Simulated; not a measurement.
Data:

RbHoSe₂:
```xyz
4
Lattice="2.0881 1.2055 7.8289 -2.0881 1.2055 7.8289 0.0000 -2.4111 7.8289" Properties=species:S:1:pos:R:3 pbc="T T T"
Se     0.0000     0.0000     5.4438
Se     0.0000     0.0000    18.0429
Ho     0.0000     0.0000    11.7434
Rb     0.0000     0.0000     0.0000
```
Starting moments (μB, in the order of the atoms Se Se Ho Rb): 0.1 0.1 3.7 0.0.

This is the PBEsol-relaxed structure. x, y and z are the axes in which the lattice vectors are written.

Problem. All from PBEsol (plane waves, PAW), unless another level is named. Predict the hole effective mass of the lighter of the two bands that meet at the valence edge.

Solution. 0.18 along x, 2.0 along z (mₑ).

Problem. And the weight of the conduction-edge state by species (Voronoi cells)?

Solution. Ho 99 %.

Problem. Predict the valence-band maximum.

Solution. at Γ.

Problem. Predict the conduction-band minimum.

Solution. at L (3 equivalent valleys).

Space group R-3m. The workflow started from an entry of the Crystallography Open Database (COD, 273 K). Whether it is the stable phase at ambient conditions was not checked. The cell was relaxed with PBEsol under the symmetry of its start; whether a distortion lowers the energy is not shown. Spin order of the final state: ferromagnetic, the only order run, not a proven ground state. The cell computed holds one magnetic atom, so no antiferromagnetic order was within reach. The 4f shell is in the valence, and the state reached may lie above the lowest one. No Hubbard U is applied, and PBEsol alone tends to put empty 4f states too low, so the conduction edge found here, a flat Ho 4f band, may not be that of the real material. Scalar-relativistic: spin–orbit coupling is off unless named, which matters more the heavier the elements.

Potentials: the later of the program's two PAW sets.

Edges and masses are those of Kohn–Sham bands, whose gap is no quasiparticle gap.
